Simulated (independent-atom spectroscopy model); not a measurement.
Model calculation of the refractive index n = 1 − δ + i β from Henke atomic scattering factors, independent atoms; the tables cover 30 eV to 30 keV.

The intended calculation: BaRh₃Pb₆, density 10.826 g/cm³, photon energy 6930.3 eV.

Task: This was typed. What does the program do?

```yaml
formula: BaRh3Pb6
density: -10.826   # g/cm3
photon_energy: 6930.3   # eV
```

Result: It refuses the input: density must be positive. The density has a minus sign. The sound input gives δ = 3.655e-05 and β = 5.152e-06.
